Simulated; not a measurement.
GdRh:
```yaml
crystal:
  lattice:
    - [3.44761, 0.00000, 0.00000]
    - [0.00000, 3.44761, 0.00000]
    - [0.00000, 0.00000, 3.44761]
  atoms:
    - { symbol: Gd, position: [0.00000, 0.00000, 0.00000], spin: 7.3 }
    - { symbol: Rh, position: [0.50000, 0.50000, 0.50000], spin: -0.4 }
```

Relaxed with r²SCAN. Special points in fractions of this cell's reciprocal vectors: Γ (0.000, 0.000, 0.000); X (0.000, 0.500, 0.000); M (0.500, 0.500, 0.000); R (0.500, 0.500, 0.500).

Question: List the band energies nearest the Fermi level at these points for plane-wave PAW r²SCAN.

Answer: In eV from the Fermi level; about four levels below and three above (degenerate sets whole), none deeper than 8.9 eV; points with the same levels are listed once.

```csv
k,below,above
Γ ↑,-4.02 -4.02 -1.75 -1.75 -1.75,2.13 2.13 6.02 6.02 6.02
X ↑,-1.73 -1.73 -1.25 -0.03,0.70 2.09 2.09
M ↑,-3.96 -2.79 -2.79 -0.36,0.34 1.95 1.95
R ↑,-1.52 -1.52 -1.52 -0.31 -0.31,5.37 7.05 7.05
Γ ↓,-4.06 -4.06 -1.91 -1.91 -1.91,2.06 2.06 2.06
X ↓,-2.07 -2.07 -1.91 -1.74,0.27 1.14 2.21
M ↓,-3.72 -2.81 -2.81 -1.05,0.08 1.63 1.63
R ↓,-1.01 -1.01 -0.82 -0.82 -0.82,1.53 2.09 2.09 2.09
```

Space group Pm-3m (CsCl type). The workflow started from an entry of the Crystallography Open Database (COD). Its standing as an ambient phase is unchecked. The cell was relaxed with r²SCAN under the symmetry of its start; whether a distortion lowers the energy is not shown. Spin order of the final state: ferromagnetic, the only order run, not a proven ground state. The 4f shell is in the valence, and the state reached may lie above the lowest one. Other orbital occupations within this spin state were not tried. No Hubbard U is applied. Scalar-relativistic: spin–orbit coupling is off unless named, which matters more the heavier the elements.

Potentials: the later of the program's two PAW sets.
